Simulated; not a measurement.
Bi2Se3:
```
Bi2Se3
1.0
    2.07451     1.19772     9.82622
   -2.07451     1.19772     9.82622
    0.00000    -2.39544     9.82622
Bi Se
2 3
Direct
  0.39898   0.39898   0.39898
  0.60102   0.60102   0.60102
  0.00000   0.00000   0.00000
  0.21512   0.21512   0.21512
  0.78488   0.78488   0.78488
```

Relaxed with r²SCAN+D4. Special points in fractions of this cell's reciprocal vectors: Γ (0.000, 0.000, 0.000); T (0.500, 0.500, 0.500); H2 (0.823, 0.177, 0.500); H0 (0.500, -0.177, 0.177); L (0.500, 0.000, 0.000); S0 (0.338, -0.338, 0.000); S2 (0.662, 0.000, 0.338); F (0.500, 0.000, 0.500).

List the band energies nearest the valence-band maximum at these points for plane-wave PAW r²SCAN+D4.

In eV from the valence-band maximum; about four levels below and three above (degenerate sets whole), none deeper than 8.9 eV; points with the same levels are listed once.

```tsv
k	below	above
Γ	-1.75 -1.75 -1.18 -1.18 0.00	0.68 1.78 1.78
T	-1.29 -1.29 -1.28 -0.33	0.89 1.98 1.98
H2	-2.64 -1.79 -0.97 -0.65	2.10 2.71 3.17
L	-2.75 -1.90 -1.25 -0.56	1.30 2.39 3.39
S0	-2.87 -1.74 -1.03 -0.66	2.11 2.92 2.98
F	-1.85 -1.67 -1.51 -1.00	1.72 2.35 2.86
```

Space group R-3m. The cell was relaxed with r²SCAN+D4 under the symmetry of its start. Scalar-relativistic: spin–orbit coupling is off unless named, which matters more the heavier the elements.

Potentials: the later of the program's two PAW sets.
